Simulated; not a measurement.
# NaAlSi, vacancy hop by nudged elastic band

The input file (plane waves):

```yaml
crystal:
  lattice:
    - [8.187886, 0.0, 0.0]
    - [0.0, 8.187886, 0.0]
    - [0.0, 0.0, 7.305732]
  atoms:
    - { symbol: Al, position: [0.37648415, 0.1221537, 0.00371371] }
    - { symbol: Al, position: [0.12845004, 0.37382583, 0.00257069] }
    - { symbol: Si, position: [0.12676731, 0.12884173, 0.22540952] }
    - { symbol: Si, position: [0.37310838, 0.37501604, 0.77851544] }
    - { symbol: Na, position: [0.12648771, 0.12552003, 0.62138059] }
    - { symbol: Na, position: [0.38128911, 0.3759387, 0.37887904] }
    - { symbol: Al, position: [0.12901592, 0.8798556, -0.00041702] }
    - { symbol: Si, position: [0.12530693, 0.62542224, 0.22357842] }
    - { symbol: Si, position: [0.37797011, 0.87509641, 0.77675145] }
    - { symbol: Na, position: [0.12359296, 0.6260318, 0.618648] }
    - { symbol: Na, position: [0.37655121, 0.87690388, 0.37088802] }
    - { symbol: Al, position: [0.87815654, 0.12427415, 0.00506207] }
    - { symbol: Al, position: [0.62275153, 0.372637, -0.00391099] }
    - { symbol: Si, position: [0.62532851, 0.12818993, 0.22240729] }
    - { symbol: Si, position: [0.87602157, 0.37667036, 0.77122865] }
    - { symbol: Na, position: [0.62461286, 0.12982431, 0.62043238] }
    - { symbol: Na, position: [0.8713563, 0.37556167, 0.37491] }
    - { symbol: Al, position: [0.8731189, 0.62974276, -0.00448143] }
    - { symbol: Al, position: [0.62673596, 0.87159943, -0.00129935] }
    - { symbol: Si, position: [0.62699054, 0.62549044, 0.22152132] }
    - { symbol: Si, position: [0.8764277, 0.86975296, 0.77473629] }
    - { symbol: Na, position: [0.62128785, 0.62399797, 0.61850858] }
    - { symbol: Na, position: [0.8755816, 0.8773018, 0.37955909] }
kpoints:
  mp_grid: { grid: [2, 2, 2] }
magnetization:
  spin_polarized: false
scf:
  occupations: { method: fermi_dirac, width: 0.05 }
hamiltonian:
  pseudopotentials: { kind: paw }
  xc: pbe
basis:
  ecutwfc: 420
neb:
  images: 3
  relax_end_points: true
  climbing: true
  f_tol: 0.05
  max_iterations: 40
  order_check: false
  final_atoms:
    - { symbol: Al, position: [0.37648415, 0.1221537, 0.00371371] }
    - { symbol: Al, position: [0.12845004, 0.37382583, 0.00257069] }
    - { symbol: Si, position: [0.12676731, 0.12884173, 0.22540952] }
    - { symbol: Si, position: [0.37310838, 0.37501604, 0.77851544] }
    - { symbol: Na, position: [0.12648771, 0.12552003, 0.62138059] }
    - { symbol: Na, position: [0.38128911, 0.3759387, 0.37887904] }
    - { symbol: Al, position: [0.37739336, 0.62387081, -0.00100914] }
    - { symbol: Si, position: [0.12530693, 0.62542224, 0.22357842] }
    - { symbol: Si, position: [0.37797011, 0.87509641, 0.77675145] }
    - { symbol: Na, position: [0.12359296, 0.6260318, 0.618648] }
    - { symbol: Na, position: [0.37655121, 0.87690388, 0.37088802] }
    - { symbol: Al, position: [0.87815654, 0.12427415, 0.00506207] }
    - { symbol: Al, position: [0.62275153, 0.372637, -0.00391099] }
    - { symbol: Si, position: [0.62532851, 0.12818993, 0.22240729] }
    - { symbol: Si, position: [0.87602157, 0.37667036, 0.77122865] }
    - { symbol: Na, position: [0.62461286, 0.12982431, 0.62043238] }
    - { symbol: Na, position: [0.8713563, 0.37556167, 0.37491] }
    - { symbol: Al, position: [0.8731189, 0.62974276, -0.00448143] }
    - { symbol: Al, position: [0.62673596, 0.87159943, -0.00129935] }
    - { symbol: Si, position: [0.62699054, 0.62549044, 0.22152132] }
    - { symbol: Si, position: [0.8764277, 0.86975296, 0.77473629] }
    - { symbol: Na, position: [0.62128785, 0.62399797, 0.61850858] }
    - { symbol: Na, position: [0.8755816, 0.8773018, 0.37955909] }
```

The command:

```bash
dft run input.yaml --threads 4 --pin off --max-ram 8192MiB --backend cpu --events-out ev --progress --plain --runs-dir out
```

Origin of the cell: a database entry, scaled a little.

The cell is 2×2×1 cells of NaAlSi with one Al taken out; atom 7 (Al) hops into the empty site, 2.92 Å away before the end points are relaxed. All atoms were shaken by about 0.02 Å first.

Output (shortened):

```
SCF iter   1: F=—  HF=-20740.374015 eV  Δρ=2.85e-3  dr2=1.78e-1  defer=30
SCF iter   2: F=—  HF=-20740.353368 eV  Δρ=1.43e-3  dr2=4.41e-2  defer=69
SCF iter   3: F=—  HF=-20740.347132 eV  Δρ=4.81e-4  dr2=2.97e-3  defer=69
[… 2 lines left out …]
SCF iter   6: F=—  HF=-20740.346402 eV  Δρ=1.69e-5  dr2=3.30e-6  defer=71
SCF iter   7: F=—  HF=-20740.346403 eV  Δρ=4.98e-6  dr2=3.96e-7  defer=71
SCF iter   8: F=-20740.346403 eV  HF=-20740.346403 eV  Δρ=1.91e-6  dr2=5.71e-8
NEB iter   1: max|band force component| = 3.283e0 eV/Å  barrier→ = 2.0117 eV  barrier← = 2.0117 eV  Δτ_max = 0.1970 Å  (44 SCF iters)
NEB iter   2: max|band force component| = 5.694e-1 eV/Å  barrier→ = 1.0384 eV  barrier← = 1.0384 eV  Δτ_max = 0.0541 Å  (24 SCF iters)
NEB iter   3: max|band force component| = 1.777e-1 eV/Å  barrier→ = 0.9856 eV  barrier← = 0.9856 eV  CI = image 2  Δτ_max = 0.0275 Å  (20 SCF iters)
NEB iter   4: max|band force component| = 2.281e-2 eV/Å  barrier→ = 0.9769 eV  barrier← = 0.9769 eV  CI = image 2  Δτ_max = 0.0000 Å  (20 SCF iters)
--- NEB band (5 images, 4 band iterations, 108 SCF iterations, 55 more in tests of the images' electronic states and relaxations of end points) ---
  forward barrier  = 0.976872 eV
  backward barrier = 0.976863 eV
  lagrangian_above_aufbau_ev (what the smearing adds, to first order; not taken off the barriers): saddle image -0.003675 eV, end points -0.033309 and -0.033235 eV
  climbing image's point = of an order that was not read
  energies are F+E_penalty+E_count in eV, relative to image 0
  image     s (Å)  Δ vs image 0  max|band force component| (eV/Å)
      0    0.0000      0.000000                                 —
      1    0.7391      0.432498                          2.281e-2
  *   2    1.4782      0.976872                          1.698e-2
      3    2.2172      0.432760                          2.266e-2
      4    2.9561      0.000009                                 —
```

The converged band:

| image | path over all atoms (Å) | ΔF (eV) | Al x | y | z (Å) |
| --- | --- | --- | --- | --- | --- |
| 0 | 0.00 | 0.000 | 1.09 | 7.11 | -0.01 |
| 1 | 0.74 | 0.432 | 1.54 | 6.66 | -0.01 |
| 2 | 1.48 | 0.977 | 2.05 | 6.14 | -0.01 |
| 3 | 2.22 | 0.433 | 2.57 | 5.63 | -0.01 |
| 4 | 2.96 | 0.000 | 3.02 | 5.18 | -0.01 |

Highest image (2), forces in eV/Å:

```xyz
23
Lattice="8.188 0.000 0.000 0.000 8.188 0.000 0.000 0.000 7.306" Properties=species:S:1:pos:R:3:forces:R:3 pbc="T T T" image=2
Al    3.009    1.000   -0.076    0.014   -0.017   -0.006
Al    1.097    3.103    0.062   -0.014    0.017    0.006
Si    1.043    0.946    1.511    0.011    0.001   -0.004
Si    3.063    3.156    5.781   -0.012   -0.001    0.004
Na    1.030    1.051    4.627    0.004    0.001   -0.003
Na    3.077    3.052    2.665   -0.004   -0.001    0.003
Al    2.053    6.145   -0.007    0.000    0.000    0.000
Si    0.935    5.027    1.741   -0.013   -0.013   -0.005
Si    3.171    7.263    5.551    0.013    0.013    0.004
Na    0.997    5.089    4.638    0.001    0.001   -0.003
Na    3.109    7.201    2.654   -0.001   -0.001    0.003
Al    7.228    0.970   -0.007   -0.007    0.007    0.000
Al    5.066    3.132   -0.007    0.007   -0.007    0.000
Si    5.086    0.990    1.448    0.010    0.011    0.010
Si    7.208    3.112    5.844   -0.010   -0.011   -0.010
Na    5.178    1.082    4.622    0.000    0.000   -0.002
Na    7.117    3.021    2.670    0.000    0.000    0.002
Al    7.199    5.189    0.062    0.017   -0.013    0.006
Al    5.096    7.101   -0.076   -0.017    0.014   -0.006
Si    5.042    5.135    1.511    0.001    0.012   -0.004
Si    7.252    7.155    5.781   -0.001   -0.012    0.004
Na    5.147    5.122    4.627    0.001    0.004   -0.003
Na    7.148    7.168    2.665   -0.001   -0.004    0.003
```

Barrier of this path: 0.98 eV forwards, 0.98 eV backwards, after 4 band iterations.

Caveats: no moments, though an odd count or open d shells may carry them; the k mesh is coarse if the cell is a metal; a small cell with a neutral vacancy and no spin, whose shape can make like sites unlike; the cell is held at a rescaled volume, and strain moves barriers; the hop was drawn among near neighbours and need not be the easiest path; few images and a loose tolerance, and neither the top nor the ends were tested for their order.

It ran for 81 s on 4 threads of Intel(R) Xeon(R) Platinum 8375C CPU @ 2.90GHz (Ice Lake) (shared host), peak memory 1.9 GiB, from the program's own first density.
